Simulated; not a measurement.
Q: MoN in space group P6_3mc (No. 186; Mo on 6c, Mo on 2a, N on 6c, N on 2b) is relaxed with plane-wave PAW PBEsol. What lattice parameters of the conventional cell result?

A: a = 5.687 Å, c = 5.614 Å.

Q: Give the free coordinates with the occupied sites.

A: In one choice of origin and axes:

```
atom  site  symmetry       x       y       z
----  ----  --------  ------  ------  ------
Mo      6c       .m.  0.5104  0.0208  0.4925
Mo      2a       3m.  0.0000  0.0000  0.4857
N       6c       .m.  0.1666  0.3332  0.2471
N       2b       3m.  0.6667  0.3333  0.2224
```

Q: Is it a metal or does it have a gap at this level?

A: No gap at this level.

The workflow started from a Materials Project entry (that database holds measured and hypothetical structures alike); the Crystallography Open Database files this formula in space group No. 186, but the cells were not matched. Its standing as an ambient phase is unchecked. The PBEsol relaxation kept the symmetry of its start; whether a distortion lowers the energy is not shown. No spin polarisation was allowed. Spin–orbit coupling is left out wherever it is not named.

Potentials: the earlier of the program's two PAW sets. The files were generated under PBE; for other functionals the program regenerates the frozen cores, and for LDA and PBEsol the local potential too.
